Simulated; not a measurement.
**Property card for ZrO₂**

ZrO2:
```cif
data_O8Zr4
_chemical_formula_sum 'Zr4 O8'
_space_group_name_H-M_alt 'Pnma'
_space_group_IT_number 62
_space_group_name_Hall '-P 2ac 2n'
_cell_length_a 5.57672
_cell_length_b 3.34961
_cell_length_c 6.49821
_cell_angle_alpha 90.000
_cell_angle_beta 90.000
_cell_angle_gamma 90.000
loop_
_space_group_symop_operation_xyz
  'x, y, z'
  '-x, -y, -z'
  '-x+1/2, -y, z+1/2'
  'x+1/2, y, -z+1/2'
  'x+1/2, -y+1/2, -z+1/2'
  '-x+1/2, y+1/2, z+1/2'
  '-x, y+1/2, -z'
  'x, -y+1/2, z'
loop_
_atom_site_label
_atom_site_type_symbol
_atom_site_symmetry_multiplicity
_atom_site_Wyckoff_symbol
_atom_site_fract_x
_atom_site_fract_y
_atom_site_fract_z
_atom_site_occupancy
Zr1 Zr 4 c 0.25216 0.25000 0.39146 1
O1 O 4 c 0.02328 0.25000 0.66008 1
O2 O 4 c 0.13943 0.25000 0.07582 1
```

Space group Pnma (No. 62); conventional cell a = 5.577 Å, b = 3.350 Å, c = 6.498 Å, α = β = γ = 90.00°.

Method: DFT-r²SCAN with PAW potentials. The cell and atoms are relaxed at this level. Other levels are named where they apply.

### Cell and energy

* **Volume per atom**: 10.12 Å³
* **Density**: 6.74 g/cm³
* **Formation energy from the elements (no fitted shifts)**: -350 kJ/mol of atoms

### Electronic structure

- Band gap = 3.45 eV (direct)
- Valence-band maximum = at Γ
- Conduction-band minimum = at Γ
- Electron effective mass = 0.73, 0.91, 12 mₑ (principal values)
- Electron effective mass with spin–orbit coupling = 0.73, 0.91, 12 mₑ (principal values)
- Hole effective mass = 0.58, 1.3, 3.1 mₑ (principal values)
- Hole effective mass with spin–orbit coupling = 0.67, 0.99, 2.4 mₑ (principal values)
- HSE06 gap on the r²SCAN cell = 4.44 eV
- Gap with spin–orbit coupling = 3.43 eV

### Mechanics

* **Bulk modulus (Birch–Murnaghan fit)**: 219 GPa
* **Pressure derivative B′**: 7.9

### Charges

* **Bader charges**: Zr +2.66, O -1.35 to -1.31 e

The workflow started from a Materials Project entry (that database holds measured and hypothetical structures alike); the Crystallography Open Database copy checked does not list it. It is not the phase usual at ambient conditions (space group No. 14). The r²SCAN relaxation kept the symmetry of its start; its stability against distortions is not shown here. The run is not spin-polarised. The references are the lowest solids computed at this level, not always the standard phases (solids in place of the gases). Spin–orbit coupling is left out wherever it is not named.

Potentials: the later of the program's two PAW sets.
